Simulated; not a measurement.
A distorted cell of ZrN (rock salt):

```yaml
crystal:
  lattice:
    - [0.00000, 2.33067, 2.33067]
    - [2.33067, 0.00000, 2.33067]
    - [2.33067, 2.33067, 0.00000]
  atoms:
    - { symbol: N, position: [0.00000, 0.00000, 0.00000] }
    - { symbol: Zr, position: [0.50000, 0.50000, 0.50000] }
```

Method: r2SCAN (plane waves to 500 eV, PAW, scalar-relativistic). k mesh 18×18×18 (Γ-centred), Fermi-Dirac smearing 0.05 eV. The energy includes the smearing's −TS. Compression counts positive. ZrN is run without spin polarisation. ZrN was relaxed with its symmetry unable to fall.

Task: What is the stress tensor (GPa)?

Result: 
```
  -11.5      0.0      0.0
    0.0    -11.5      0.0
    0.0      0.0    -11.5
```
The pressure, a third of the trace, is -11.5 GPa.

Task: It is the relaxed cell scaled evenly to V/V₀ = 1.050, atoms relaxed where free. What is its energy relative to the relaxed cell?

Result: 23 meV/atom.

(A scan under strain: stresses follow from slopes of the energy per volume, elastic moduli from its curvatures.)
